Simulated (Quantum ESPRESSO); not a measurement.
Kohn-Sham bands of BP (zinc blende)

```yaml
crystal:
  lattice:
    - [0.00000, 2.26607, 2.26607]
    - [2.26607, 0.00000, 2.26607]
    - [2.26607, 2.26607, 0.00000]
  atoms:
    - { symbol: B, position: [0.00000, 0.00000, 0.00000] }
    - { symbol: P, position: [0.75000, 0.75000, 0.75000] }
```

Cell from Materials Project (mp-1479), symmetrised, no further relaxation. COD (Crystallography Open Database) has an entry of this formula and space group (matched by these alone). Level: PBEsol, no spin polarisation, no spin-orbit coupling; pw.x of Quantum ESPRESSO at 61 Ry with PseudoDojo potentials, 6×6×6 k-points, Wannier90. Density: 12×12×12 mesh, cold smearing 0.01 Ry.

The lattice is scaled uniformly by ε, fractional positions fixed; Kohn-Sham values from pw.x, the row at -1.5 % withheld:

| ε (%) | gap (eV) | width of the top valence group (eV) | direct gap at Γ (eV) | direct gap at K (eV) |
|---|---|---|---|---|
| -3.0 | 0.996 | 9.796 | 3.522 | 5.761 |
| -1.5 | ? | ? | ? | ? |
| 0.0 | 1.126 | 9.119 | 3.365 | 5.569 |
| 1.5 | 1.186 | 8.802 | 3.303 | 5.473 |
| 3.0 | 1.240 | 8.500 | 3.247 | 5.376 |

Q: Fit y = y₀ + bε + cε² to the rows at -3.0, 0 and 3.0 %, check it on the fourth row, and predict the withheld one.

A: 
- gap (eV): b = (1.240 − 0.996)/6 = 0.0407, c = (1.240 + 0.996 − 2×1.126)/18 = -0.00089. Check at 1.5 %: 1.185 for 1.186. Prediction 1.063; the run gives 1.064.
- width of the top valence group (eV): b = (8.500 − 9.796)/6 = -0.2160, c = (8.500 + 9.796 − 2×9.119)/18 = 0.00322. Check at 1.5 %: 8.802 for 8.802. Prediction 9.450; the run gives 9.450.
- direct gap at Γ (eV): b = (3.247 − 3.522)/6 = -0.0458, c = (3.247 + 3.522 − 2×3.365)/18 = 0.00217. Check at 1.5 %: 3.301 for 3.303. Prediction 3.439; the run gives 3.438.
- direct gap at K (eV): b = (5.376 − 5.761)/6 = -0.0642, c = (5.376 + 5.761 − 2×5.569)/18 = -0.00006. Check at 1.5 %: 5.473 for 5.473. Prediction 5.665; the run gives 5.665.
